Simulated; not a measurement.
CdSiN2:
```
CELL_PARAMETERS angstrom
      1.44888     0.83651     5.47639
     -1.44888     0.83651     5.47639
      0.00000    -1.67303     5.47639
ATOMIC_POSITIONS crystal
  Cd 0.00000 0.00000 0.00000
  Si 0.50000 0.50000 0.50000
  N  0.77386 0.77386 0.77386
  N  0.22614 0.22614 0.22614
```

Relaxed with r²SCAN. Special points in fractions of this cell's reciprocal vectors: Γ (0.000, 0.000, 0.000); T (0.500, 0.500, 0.500); H2 (0.818, 0.182, 0.500); H0 (0.500, -0.182, 0.182); L (0.500, 0.000, 0.000); S0 (0.341, -0.341, 0.000); S2 (0.659, 0.000, 0.341); F (0.500, 0.000, 0.500).

Q: List the band energies nearest the valence-band maximum at these points for plane-wave PAW r²SCAN.

A: In eV from the valence-band maximum; about four levels below and three above (degenerate sets whole), none deeper than 8.9 eV; points with the same levels are listed once.

```tsv
k	below	above
Γ	-1.37 -1.37 -0.77 -0.77	1.56 6.15 7.65
T	-1.60 -1.60 -0.57 -0.57	4.24 5.66 6.90
H2	-5.36 -4.12 -1.40 -1.38	4.85 5.49 6.70
L	-3.40 -3.25 -2.48 -1.33	4.17 5.06 5.67
S0	-5.38 -4.17 -1.41 -1.41	4.85 6.07 6.25
F	-3.84 -3.27 -0.75 -0.57	2.80 3.27 6.94
```

Space group R-3m. The start of the workflow was typed in or built on a structure type; neither database checked (COD, Materials Project) lists it. Its standing as an ambient phase is unchecked. Symmetry was held in the r²SCAN relaxation; its stability against distortions is not shown here. Scalar-relativistic: spin–orbit coupling is off unless named, which matters more the heavier the elements.

Potentials: the earlier of the program's two PAW sets. The files were generated under PBE; for other functionals the program regenerates the frozen cores, and for LDA and PBEsol the local potential too.
